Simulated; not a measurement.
## BaPtSb-type AcNiGe

Method: PBEsol, scalar-relativistic; collinear spin; PAW, 600 eV, 8×8×8 k-mesh, Gaussian smearing of 0.05 eV; PAW files: the program's generated set soft_2.

```cif
data_structure
_symmetry_space_group_name_H-M 'P-6m2'
_symmetry_Int_Tables_number 187
_cell_length_a 4.1450
_cell_length_b 4.1450
_cell_length_c 4.4755
_cell_angle_alpha 90.000
_cell_angle_beta 90.000
_cell_angle_gamma 120.000
_cell_volume 66.59
loop_
_atom_site_label
_atom_site_type_symbol
_atom_site_symmetry_multiplicity
_atom_site_Wyckoff_symbol
_atom_site_fract_x
_atom_site_fract_y
_atom_site_fract_z
_atom_site_occupancy
Ac1 Ac 1 a 0.00000 0.00000 0.00000 1
Ni1 Ni 1 f 0.66667 0.33333 0.50000 1
Ge1 Ge 1 d 0.33333 0.66667 0.50000 1
```

The cell came from substitution into a structure type; whether the compound takes it is for experiment to say.

Magnetic state: non-magnetic, site spin moments none.

Task: Which orbitals carry the states at the Fermi level, and how many states are there?

Result: Within 0.1 eV of it: Ni 3d 35 %, Ge 4p 32 %, Ac 6d 25 % (shares among the projected shells). The Fermi level sits on a steep edge: the density of states is 4.2, 2.9 and 1.8 states/eV per cell at −0.1, 0 and +0.1 eV.

Density of states (tetrahedra, averaged over 0.3 eV; states/eV per cell of 3 atoms; energy in eV from the Fermi level; projections on Löwdin-orthogonalised atomic orbitals, summed over sites):

```
    E  total  Ni 3d up  Ni 3d down  Ge 4p  Ac 5f up  Ac 5f down  Ac 6d up  Ac 6d down
-7.60    0.3       0.0         0.0    0.0       0.0         0.0       0.0         0.0
-7.30    0.0       0.0         0.0    0.0       0.0         0.0       0.0         0.0
-7.00    0.0       0.0         0.0    0.0       0.0         0.0       0.0         0.0
-6.70    0.0       0.0         0.0    0.0       0.0         0.0       0.0         0.0
-6.40    0.0       0.0         0.0    0.0       0.0         0.0       0.0         0.0
-6.10    0.0       0.0         0.0    0.0       0.0         0.0       0.0         0.0
-5.80    0.0       0.0         0.0    0.0       0.0         0.0       0.0         0.0
-5.50    0.0       0.0         0.0    0.0       0.0         0.0       0.0         0.0
-5.20    0.0       0.0         0.0    0.0       0.0         0.0       0.0         0.0
-4.90    0.0       0.0         0.0    0.0       0.0         0.0       0.0         0.0
-4.60    0.0       0.0         0.0    0.0       0.0         0.0       0.0         0.0
-4.30    0.5       0.0         0.0    0.2       0.0         0.0       0.1         0.1
-4.00    1.8       0.1         0.1    0.7       0.0         0.0       0.2         0.2
-3.70    1.9       0.1         0.1    0.7       0.0         0.0       0.2         0.2
-3.40    1.6       0.2         0.2    0.6       0.0         0.0       0.1         0.1
-3.10    0.8       0.1         0.1    0.3       0.0         0.0       0.0         0.0
-2.80    1.9       0.5         0.5    0.5       0.0         0.0       0.1         0.1
-2.50    5.3       1.3         1.3    1.4       0.1         0.1       0.4         0.4
-2.20    4.6       1.3         1.3    1.1       0.0         0.0       0.3         0.3
-1.90    3.7       1.3         1.3    0.5       0.0         0.0       0.2         0.2
-1.60   11.5       5.0         5.0    0.2       0.1         0.1       0.3         0.3
-1.30    5.0       2.1         2.1    0.2       0.0         0.0       0.1         0.1
-1.00    2.5       0.8         0.8    0.4       0.0         0.0       0.2         0.2
-0.70    3.0       0.8         0.8    0.6       0.1         0.1       0.2         0.2
-0.40    3.2       0.7         0.7    0.8       0.1         0.1       0.4         0.4
-0.10    3.2       0.6         0.6    0.9       0.1         0.1       0.4         0.4
 0.20    1.5       0.2         0.2    0.4       0.0         0.0       0.2         0.2
 0.50    2.8       0.2         0.2    0.5       0.1         0.1       0.7         0.7
 0.80    2.9       0.2         0.2    0.4       0.1         0.1       0.8         0.8
 1.10    1.5       0.1         0.1    0.1       0.1         0.1       0.4         0.4
 1.40    0.6       0.0         0.0    0.1       0.0         0.0       0.2         0.2
 1.70    0.2       0.0         0.0    0.0       0.0         0.0       0.1         0.1
 2.00    0.5       0.0         0.0    0.0       0.0         0.0       0.1         0.1
 2.30    1.2       0.0         0.0    0.1       0.1         0.1       0.3         0.3
 2.60    2.3       0.1         0.1    0.2       0.3         0.3       0.4         0.4
 2.90    1.6       0.1         0.1    0.1       0.2         0.2       0.4         0.4
 3.20    2.0       0.1         0.1    0.2       0.3         0.3       0.4         0.4
 3.50    2.6       0.1         0.1    0.2       0.4         0.4       0.5         0.5
 3.80    2.8       0.1         0.1    0.2       0.5         0.5       0.5         0.5
 4.10    2.8       0.1         0.1    0.2       0.6         0.6       0.5         0.5
 4.40    3.5       0.1         0.1    0.2       0.8         0.8       0.6         0.6
 4.70    3.7       0.0         0.0    0.1       1.0         1.0       0.5         0.5
 5.00    3.9       0.0         0.0    0.1       1.1         1.1       0.5         0.5
 5.30    4.1       0.0         0.0    0.1       1.2         1.2       0.5         0.5
 5.60    5.3       0.0         0.0    0.2       1.8         1.8       0.5         0.5
 5.90    8.8       0.0         0.0    0.3       3.3         3.3       0.6         0.6
```

With 53 valence electrons in the calculation's cell and no magnetic order, the bands, two electrons each, can't all be full or empty: band theory demands a metal. (Only strong correlation, outside this picture, could make a Mott insulator of it.)

No spin–orbit coupling, a notable omission for heavy elements. The starting moments died out; a magnetic state reached from other starts isn't excluded.
